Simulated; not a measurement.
Q: Write an input for a single-point calculation of Ra2PCl with PBE (scalar-relativistic), a cutoff of 600 eV (density cutoff 5 times that), a Γ-centred 4×4×4 mesh and Gaussian smearing of 0.05 eV, without spin polarisation. Forces, stress and eigenvalues are wanted. The structure:
```
Ra P Cl
1.0
     2.5669222649    1.4820132606    8.3919707045
    -2.5669222649    1.4820132606    8.3919707045
     0.0000000000   -2.9640265210    8.3919707045
Ra P Cl
2 1 1
Direct
  0.2450000000 0.2450000000 0.2450000000
  0.7550000000 0.7550000000 0.7550000000
  0.5000000000 0.5000000000 0.5000000000
  0.0000000000 0.0000000000 0.0000000000
```

A: 
```yaml
crystal:
  lattice:
    - [2.5669222649, 1.4820132606, 8.3919707045]
    - [-2.5669222649, 1.4820132606, 8.3919707045]
    - [0.0, -2.964026521, 8.3919707045]
  atoms:
    - { symbol: Ra, position: [0.245, 0.245, 0.245] }
    - { symbol: Ra, position: [0.755, 0.755, 0.755] }
    - { symbol: P, position: [0.5, 0.5, 0.5] }
    - { symbol: Cl, position: [0.0, 0.0, 0.0] }
basis:
  ecutwfc: 600
  ecutrho_ratio: 5
kpoints:
  mp_grid: { grid: [4, 4, 4] }
hamiltonian:
  xc: pbe
scf:
  occupations: { method: gaussian, width: 0.05 }
output:
  forces: true
  stress: true
  eigenvalues: true
```

Launched as:
```sh
dft run input.yaml --threads 2 --pin off --max-ram 3072MiB --backend cpu --events-out ev --progress --plain --runs-dir out
```

Run as written, it has 52 valence electrons, 6321 plane waves at Γ, 12 symmetry operations and 13 irreducible k-points; it took 10 SCF iterations in all. Cost: 5.3 s on 2 threads of Arm Neoverse V2, with other jobs on the host, peak memory 0.86 GiB.

The cell came from substitution into a structure type; whether the compound takes it is for experiment to say.
